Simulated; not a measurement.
Te$_{2}$W:
```
CELL_PARAMETERS angstrom
      1.77970     1.02751     7.95065
     -1.77970     1.02751     7.95065
      0.00000    -2.05503     7.95065
ATOMIC_POSITIONS crystal
  W  0.00001 0.00001 0.00001
  Te 0.25730 0.25730 0.25730
  Te 0.40939 0.40939 0.40939
```

Relaxed with PBE. Special points in fractions of this cell's reciprocal vectors: Γ (0.000, 0.000, 0.000); T (0.500, 0.500, 0.500); H2 (0.822, 0.178, 0.500); H0 (0.500, -0.178, 0.178); L (0.500, 0.000, 0.000); S0 (0.339, -0.339, 0.000); S2 (0.661, 0.000, 0.339); F (0.500, 0.000, 0.500).

Q: List the band energies nearest the valence-band maximum at these points for the unnamed program at the PBE level (PAW).

A: In eV from the valence-band maximum; about four levels below and three above (degenerate sets whole), none deeper than 8.9 eV; points with the same levels are listed once.

| k | below | above |
|---|---|---|
| Γ | -1.37 -0.92 -0.92 -0.75 | 3.01 3.01 3.31 3.31 |
| T | -1.82 -1.82 -0.91 -0.91 -0.23 | 3.04 3.04 3.27 3.27 |
| H2 | -3.24 -3.14 -1.90 -0.01 | 1.08 2.05 2.82 |
| L | -2.46 -1.71 -1.01 -0.53 | 1.72 1.98 2.71 |
| S0 | -3.24 -3.14 -1.90 0.00 | 1.06 2.05 2.81 |
| F | -2.44 -1.94 -0.93 -0.58 | 1.71 2.05 2.92 |

Space group R3m. The cell is a constructed one: a structure type filled with these elements; neither database checked (COD, Materials Project) lists it. COD files the formula under space group No. 31, so this cell is another polymorph or a model. Whether it is the stable phase at ambient conditions was not checked. The cell was relaxed with PBE under the symmetry of its start; its stability against distortions is not shown here. No spin polarisation was allowed. A crystal of weakly bound layers computed without a dispersion correction: the cell and the soft elastic constants depend strongly on that. Scalar-relativistic: spin–orbit coupling is off unless named, which matters more the heavier the elements.

Potentials: the later of the program's two PAW sets.
